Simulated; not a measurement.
The relaxed structure here is a generated cell of Mg: the first start was made by placing the elements on the sites of a structure type, and the end was not matched to a known phase here, so it may be hypothetical. Known forms of Mg include space group No. 194.

One stationary structure of Mg. Space group Pm-3n (No. 223). All values below come from PBEsol (plane waves to 420 eV, PAW, scalar-relativistic).

```cif
data_Mg8
_chemical_formula_sum 'Mg8'
_space_group_name_H-M_alt 'P 1'
_space_group_IT_number 1
_cell_length_a 5.68730
_cell_length_b 5.68730
_cell_length_c 5.68730
_cell_angle_alpha 90.000
_cell_angle_beta 90.000
_cell_angle_gamma 90.000
loop_
_space_group_symop_operation_xyz
  'x, y, z'
loop_
_atom_site_label
_atom_site_type_symbol
_atom_site_fract_x
_atom_site_fract_y
_atom_site_fract_z
_atom_site_occupancy
Mg1 Mg 0.25000 0.00000 0.50000 1
Mg2 Mg 0.75000 0.00000 0.50000 1
Mg3 Mg 0.00000 0.50000 0.25000 1
Mg4 Mg 0.00000 0.50000 0.75000 1
Mg5 Mg 0.50000 0.25000 0.00000 1
Mg6 Mg 0.50000 0.75000 0.00000 1
Mg7 Mg 0.00000 0.00000 0.00000 1
Mg8 Mg 0.50000 0.50000 0.50000 1
```

```yaml
volume_per_atom: 22.99 Å³
band_gap: no gap (metallic)
Density of states at the Fermi level: about 0.38 states/eV/atom (0.05 eV Fermi–Dirac broadening, 8×8×8 k-mesh)
shortest_distances: Mg–Mg 2.84 Å
k-mesh: 8×8×8
```

Band energies at high-symmetry points (eV from the Fermi level; labels of this space group; no spin-orbit coupling), from −5 eV up to 1.8 eV:

| point | energies |
|---|---|
| Γ | -2.40 -2.40 -2.39 -2.29 -2.29 -2.29 1.53 1.53 1.56 1.56 1.56 |
| X | -1.43 -1.43 -1.32 -1.32 -1.12 -1.12 -1.08 -1.08 |
| M | -4.59 -4.58 -4.58 -4.58 -0.67 -0.33 -0.33 -0.16 -0.15 0.06 0.06 0.51 |
| R | -3.46 -3.46 -3.46 -3.46 -3.46 -3.46 -3.44 -3.44 |

No spin polarisation in the result.

The run could not lose the symmetry of its start; a randomly shaken copy of 8 atoms returns to this structure.

All atoms sit on sites fixed by symmetry, so only the cell could relax.
